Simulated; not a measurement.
BW2 (P4/nmm), relaxed with PBEsol (plane waves, PAW): a = b = 3.4583 Å, c = 6.3633 Å, α = β = γ = 90.00°.

- ΔH_f (eV/atom) = 0.22
- B₀ by P(V) fit (GPa) = 310

**Question.** The same phase is relaxed and computed with r²SCAN in the same code. What are the cell and these values now?

**Answer.** a = b = 3.471 Å, c = 6.388 Å, α = β = γ = 90.00°.

* **ΔH_f (eV/atom)**: 0.26
* **B₀ by P(V) fit (GPa)**: 307

Constructed cells (a structure type filled with these elements, in neither database checked): BW2, P4/nmm (W on 2a, W on 2c, B on 2c). All cells were relaxed under the symmetry of their starts (and spin orders); stability against distortions was not tested throughout. Named crystals with no word on spin ran without spin polarisation. Spin–orbit coupling is left out wherever it is not named.

Potentials: the earlier of the program's two PAW sets. The files were generated under PBE; for other functionals the program regenerates the frozen cores, and for LDA and PBEsol the local potential too.

The program is a plane-wave DFT code.

Formation energies count from the lowest solids of the elements computed at the same level, not from gases.
